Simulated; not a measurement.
Input:

Input:
```yaml
crystal:
  lattice:
    - [0.0, 3.2557993353, 3.2557993353]
    - [3.2557993353, 0.0, 3.2557993353]
    - [3.2557993353, 3.2557993353, 0.0]
  atoms:
    - { symbol: Te, position: [0.25, 0.25, 0.25] }
    - { symbol: Mg, position: [0.0, 0.0, 0.0] }
kpoints:
  mp_grid: { grid: [7, 7, 7] }
basis: { xc_grid: 2 }
hamiltonian:
  xc: pbe
  pseudopotentials: { kind: paw }
scf:
  occupations: { method: gaussian, width: 0.01 }
relax:
  f_tol: 0.01
  max_steps: 60
  cell: { stress_tol: 0.008 }
output: { eigenvalues: true }
```

Output (shortened):

```
Pseudopotential: Te, paw, valence charge 16
Pseudopotential: Mg, paw, valence charge 10
Functional definition: PBE
Crystal: 2 atoms, lattice volume = 69.024 Å³
Basis set: ecut = 420 eV, 1363 PW (Γ), exchange–correlation on 64×64×64 points (8 copies of the dense FFT grid, shifted against one another)
Bands: 17, of which v1, the nominal top of the filled ones, is band 13 counted from 1 (12 counted from 0)
Symmetry: 24 space group operations
Space group: F-43m (ITA 216), of the structure as read, at distance tolerance 4.1e-5 Å
k-points: 20 of 343 (time reversal used)
SCF iter   1: F=—  HF=-8905.524733 eV  |F-HF|=—  |Δ(HF+E_count)|=         —  Δρ=8.94e-4  dr2=1.02e-3  ethr=1.77e-3  ⟨swp⟩=6.1  Hψ=1868  notcnv=0
preconditioner: auto → none
SCF iter   2: F=—  HF=-8905.523232 eV  |F-HF|=—  |Δ(HF+E_count)|=   1.50e-3  Δρ=3.48e-4  dr2=8.85e-5  ethr=3.92e-6  ⟨swp⟩=2.5  Hψ=852  notcnv=0
SCF iter   3: F=—  HF=-8905.523224 eV  |F-HF|=—  |Δ(HF+E_count)|=   7.85e-6  Δρ=9.94e-5  dr2=5.38e-6  ethr=3.40e-7  ⟨swp⟩=2.0  Hψ=643  notcnv=0
SCF iter   4: F=—  HF=-8905.523226 eV  |F-HF|=—  |Δ(HF+E_count)|=   2.51e-6  Δρ=4.37e-5  dr2=9.57e-7  ethr=2.07e-8  ⟨swp⟩=2.0  Hψ=520  notcnv=0
iter 5 did not close the SCF: its close was put off for the readings that it lacked (scf_convergence_deferred on its scf_iter line)
SCF iter   5: F=-8905.523228 eV  HF=-8905.523228 eV  |F-HF|=4.22e-8  |Δ(HF+E_count)|=   1.49e-6  Δρ=8.98e-6  dr2=5.09e-8  ethr=3.68e-9  ⟨swp⟩=2.0  Hψ=420  notcnv=0
SCF iter   6: F=-8905.523228 eV  HF=-8905.523228 eV  |F-HF|=1.27e-9  |Δ(HF+E_count)|=   6.99e-8  Δρ=9.61e-7  dr2=5.85e-10  ethr=1.96e-10  ⟨swp⟩=3.0  Hψ=1473  notcnv=0
SCF 1 converged in 6 iterations: F = -8905.523228 eV  dr2 = 5.85e-10
relax step   1: F+E_penalty+E_count = -8905.52322786 eV  Δ(F+E_penalty+E_count) = +0.000e0 eV  max|allowed force component| = 5.548e-17 eV/Å  Δτ_max = 0.0000 Å  P = -0.040 GPa  Ω = 69.024 Å³  (6 SCF iters, dr2 threshold 1.00e-7 eV, accepted)
Crystal: 2 atoms, lattice volume = 68.925 Å³
iter 1 solved again at ethr=7.07e-9 eV; its pass at ethr=3.10e-3 eV (dr2=1.84e-6 eV) is discarded
SCF iter   1: F=—  HF=-8905.523253 eV  |F-HF|=—  |Δ(HF+E_count)|=         —  Δρ=3.62e-5  dr2=1.78e-6  ethr=7.07e-9  ⟨swp⟩=3.2  Hψ=2298  notcnv=0
preconditioner: auto → none
SCF iter   2: F=—  HF=-8905.523245 eV  |F-HF|=—  |Δ(HF+E_count)|=   8.32e-6  Δρ=1.47e-5  dr2=2.50e-7  ethr=6.83e-9  ⟨swp⟩=2.1  Hψ=452  notcnv=0
SCF iter   3: F=—  HF=-8905.523245 eV  |F-HF|=—  |Δ(HF+E_count)|=   6.96e-9  Δρ=4.15e-6  dr2=1.23e-8  ethr=9.61e-10  ⟨swp⟩=2.0  Hψ=420  notcnv=0
SCF iter   4: F=-8905.523245 eV  HF=-8905.523245 eV  |F-HF|=7.71e-10  |Δ(HF+E_count)|=   7.22e-9  Δρ=1.15e-6  dr2=1.15e-9  ethr=1.57e-11  ⟨swp⟩=5.0  Hψ=1257  notcnv=0
SCF 2 converged in 4 iterations: F = -8905.523245 eV  dr2 = 1.15e-9
relax step   2: F+E_penalty+E_count = -8905.52324515 eV  Δ(F+E_penalty+E_count) = -1.729e-5 eV  max|allowed force component| = 4.984e-17 eV/Å  Δτ_max = 0.0000 Å  P = +0.008 GPa  Ω = 68.925 Å³  energy of the carried Pulay correction = +7.324e-6 eV  (4 SCF …
Crystal: 2 atoms, lattice volume = 68.942 Å³
iter 1 solved again at ethr=2.36e-10 eV; its pass at ethr=3.10e-3 eV (dr2=6.13e-8 eV) is discarded
SCF iter   1: F=—  HF=-8905.523252 eV  |F-HF|=—  |Δ(HF+E_count)|=         —  Δρ=6.73e-6  dr2=6.48e-8  ethr=2.36e-10  ⟨swp⟩=3.1  Hψ=2261  notcnv=0
preconditioner: auto → none
SCF iter   2: F=—  HF=-8905.523244 eV  |F-HF|=—  |Δ(HF+E_count)|=   7.78e-6  Δρ=2.27e-6  dr2=5.96e-9  ethr=2.36e-10  ⟨swp⟩=2.0  Hψ=600  notcnv=0
SCF iter   3: F=—  HF=-8905.523244 eV  |F-HF|=—  |Δ(HF+E_count)|=   1.03e-9  Δρ=8.35e-7  dr2=5.05e-10  ethr=2.29e-11  ⟨swp⟩=2.0  Hψ=420  notcnv=0
SCF iter   4: F=-8905.523244 eV  HF=-8905.523244 eV  |F-HF|=1.64e-11  |Δ(HF+E_count)|=  4.18e-11  Δρ=1.97e-7  dr2=2.75e-11  ethr=1.00e-12  ⟨swp⟩=5.0  Hψ=1196  notcnv=0
SCF 3 converged in 4 iterations: F = -8905.523244 eV  dr2 = 2.75e-11
relax step   3: F+E_penalty+E_count = -8905.52324433 eV  Δ(F+E_penalty+E_count) = +8.163e-7 eV  max|allowed force component| = 2.707e-17 eV/Å  Δτ_max = 0.0000 Å  P =  0.000 GPa  Ω = 68.942 Å³  energy of the carried Pulay correction = +6.060e-6 eV  (4 SCF …
Crystal: 2 atoms, lattice volume = 68.942 Å³
iter 1 solved again at ethr=3.56e-7 eV; its pass at ethr=3.10e-3 eV (dr2=9.26e-5 eV) is discarded
SCF iter   1: F=—  HF=-8905.523251 eV  |F-HF|=—  |Δ(HF+E_count)|=         —  Δρ=1.62e-6  dr2=2.22e-9  ethr=3.56e-7  ⟨swp⟩=3.6  Hψ=2831  notcnv=0
preconditioner: auto → none
SCF iter   2: F=—  HF=-8905.523242 eV  |F-HF|=—  |Δ(HF+E_count)|=   8.63e-6  Δρ=1.34e-6  dr2=2.13e-9  ethr=8.53e-12  ⟨swp⟩=4.0  Hψ=917  notcnv=0
SCF iter   3: F=—  HF=-8905.523242 eV  |F-HF|=—  |Δ(HF+E_count)|=  7.42e-10  Δρ=7.12e-7  dr2=5.30e-10  ethr=8.19e-12  ⟨swp⟩=2.1  Hψ=550  notcnv=0
SCF iter   4: F=—  HF=-8905.523242 eV  |F-HF|=—  |Δ(HF+E_count)|=  1.91e-10  Δρ=2.63e-7  dr2=6.41e-11  ethr=2.04e-12  ⟨swp⟩=2.2  Hψ=549  notcnv=0
SCF iter   5: F=—  HF=-8905.523242 eV  |F-HF|=—  |Δ(HF+E_count)|=  1.64e-11  Δρ=9.90e-8  dr2=8.12e-12  ethr=2.47e-13 (applied; sched 1.00e-12)  ⟨swp⟩=2.1  Hψ=431  notcnv=0
SCF iter   6: F=—  HF=-8905.523242 eV  |F-HF|=—  |Δ(HF+E_count)|=  3.64e-12  Δρ=4.58e-8  dr2=1.71e-12  ethr=3.12e-14 (applied; sched 1.00e-12)  ⟨swp⟩=2.4  Hψ=540  notcnv=0
SCF iter   7: F=—  HF=-8905.523242 eV  |F-HF|=—  |Δ(HF+E_count)|=  1.82e-12  Δρ=2.77e-8  dr2=7.01e-13  ethr=1.00e-12  ⟨swp⟩=5.0  Hψ=1239  notcnv=0
SCF iter   8: F=-8905.523242 eV  HF=-8905.523242 eV  |F-HF|=3.64e-12  |Δ(HF+E_count)|=  1.82e-12  Δρ=1.42e-8  dr2=1.84e-13  ethr=1.00e-12  ⟨swp⟩=4.9  Hψ=1147  notcnv=0
SCF 4 converged in 8 iterations: F = -8905.523242 eV  dr2 = 1.84e-13
relax step   4: F+E_penalty+E_count = -8905.52324248 eV  Δ(F+E_penalty+E_count) = +1.848e-6 eV  max|allowed force component| = 3.159e-17 eV/Å  Δτ_max = 0.0000 Å  P =  0.000 GPa  Ω = 68.942 Å³  stress off target by 8.53e-5 GPa  SCF on the basis re-selected at …
basis re-selected at this cell: Δ(F+E_penalty+E_count) = +1.848e-6 eV, ΔP =  0.000 GPa vs the last step
the relaxation is at rest under the 24 symmetry operations that the run kept from its start: a minimum is not shown …
SCF converged after 8 iterations
Stability not checked: this state was not tested for a lower state beside it, because too few of the mixer's solves of this state at the end of the SCF gave a …
Free energy (F): -8905.523242 eV
Harris-Foulkes:  -8905.523242 eV  (|F-HF|=3.64e-12)
Internal energy: -8905.523242 eV  (E = F + TS)
E sigma→0 (E₀):  -8905.523242 eV
Fermi energy:    5.268388 eV
--- Per-component energies (eV) ---
  E_band       = -673.170601
  E_kinetic    = 255.981431
  E_local      = -3334.587245  (includes V_loc(G=0)·N_el)
  E_nonlocal   = -214.148517
  E_hartree    = 1585.410229
  E_xc         = -153.032905
  E_vxc        = -141.232355  (∫ρ·V_xc dr)
  E_paw        = -4955.850445  (= ΣΔE_a)
  E_vpaw       = -410.004198  (= ΣTr[D̂ρ^β])
  E_aug_tail   = -0.000172  (compensation charges beyond the density's cutoff)
  E_ewald      = -2089.295620
  E_smearing   =  0.000000  (= −TS)
  E_closure    = 0.000000  (closes the sum)
  Σ components = -8905.523242   (vs F -8905.523242, Δ=0.00e0)
  [band-id]    e_kinetic+e_local+e_nonlocal+2·e_hartree+e_vxc+e_vpaw+e_augmentation_tail = -673.170597   (vs E_band -673.170601, Δ=3.12e-6)
--- Forces (eV/Å), atoms counted from 1 ---
  atom   1  Te     0.00000000     0.00000000     0.00000000
  atom   2  Mg     0.00000000     0.00000000     0.00000000
  max |Σ_I F_I| component: 6.64e-17 eV/Å
--- Stress (GPa, compression-positive) ---
       -0.000085       0.000000       0.000000
        0.000000      -0.000085       0.000000
        0.000000       0.000000      -0.000085
  P = ⅓ Tr σ = -0.0001 GPa (-0.001 kbar)
--- Band table (eV; the first three rows and the last of 20) ---
  k-point 0: bands = ["-71.0155", "-37.7697", "-37.7697", "-37.7697", "-30.9549", "-30.9549", "-30.9549", "-30.9477", "-30.9477", "-6.0080", "4.1039", "4.1039", "4.1039", "6.4328", "9.5462", "9.5462", "9.5462"]
  k-point 1: bands = ["-71.0155", "-37.7698", "-37.7697", "-37.7697", "-30.9549", "-30.9549", "-30.9549", "-30.9477", "-30.9477", "-5.9157", "3.1731", "4.0168", "4.0168", "7.1886", "9.5019", "9.7495", "9.7495"]
  k-point 2: bands = ["-71.0155", "-37.7698", "-37.7697", "-37.7697", "-30.9550", "-30.9547", "-30.9547", "-30.9476", "-30.9476", "-5.6890", "1.8835", "3.8412", "3.8412", "7.4678", "9.8529", "9.8529", "10.4615"]
  k-point 19: bands = ["-71.0155", "-37.7698", "-37.7698", "-37.7698", "-30.9551", "-30.9547", "-30.9544", "-30.9477", "-30.9474", "-5.2702", "1.4533", "2.2230", "2.9529", "8.3097", "9.5948", "10.5466", "10.9755"]
--- Relaxed structure (3 steps of the walk, 3 accepted, 1 SCFs on fresh bases) ---
  F+E_penalty+E_count = -8905.52324248 eV   max|allowed force component| = 3.159e-17 eV/Å   (the final SCF, on the basis selected at the relaxed cell)
  cell:  # Å, volume = 68.9421 Å³
    - [0.0, 3.2545045323557, 3.2545045323557]
    - [3.2545045323557, 0.0, 3.2545045323557]
    - [3.2545045323557, 3.2545045323557, 0.0]
  atoms:
    - { symbol: Te, position: [0.25, 0.25, 0.25] }
    - { symbol: Mg, position: [0.0, 0.0, 0.0] }
```

Cost: very roughly 5 core-seconds on shared cores.

Symmetry was held in the PBE relaxation. Scalar-relativistic: spin–orbit coupling is off unless named, which matters more the heavier the elements.

Potentials: the later of the program's two PAW sets.

The program is a plane-wave DFT code.
